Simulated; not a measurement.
YMnO3 in space group Pnma (No. 62; Y on 4c, Mn on 4a, O on 4c, O on 8d), r²SCAN in a plane-wave PAW code, all energies at zero smearing, with the estimated change up to a 700 eV cutoff added, with one set of potentials and settings (totals compare only within such a set). Cell of 20 atoms (4 Y, 4 Mn, 12 O): -37907.446 eV.

| element | reference phase | E (eV/atom) |
|---|---|---|
| Y | P6_3/mmc, 2 atoms in the cell | -3859.7073 |
| Mn | Cmcm, 4 atoms in the cell, spin-polarised | -3904.0010 |
| O | C2/m, 4 atoms in the cell, spin-polarised | -566.0281 |

Formation energy per atom, worked out: (-37907.446 − 4×(-3859.7073) − 4×(-3904.0010) − 12×(-566.0281))/20 = -3.014 eV/atom (-291 kJ per mol of atoms), at 0 K, without zero-point energy or fitted corrections.

The cell is a constructed one: a structure type filled with these elements; the Crystallography Open Database copy checked does not list it. COD files the formula under space group No. 185, 194, so this cell is another polymorph or a model. Its standing as an ambient phase is unchecked. Symmetry was held in the r²SCAN relaxation; whether a distortion lowers the energy is not shown. The final state is ferromagnetic, chosen from 2 collinear starts compared on coarse meshes (ties went to the first, and starts can fall back to one state), not a proven ground state. The program gave a warning on the electronic state, which may not be the lowest. No Hubbard U is applied. The references are the lowest solids computed at this level, not always the standard phases (solids in place of the gases). The manganese reference at this level is an antiferromagnetic Cmcm phase, not α-Mn (plain r²SCAN puts it about 0.13 eV/atom below the α-Mn state found).

Potentials: the later of the program's two PAW sets.
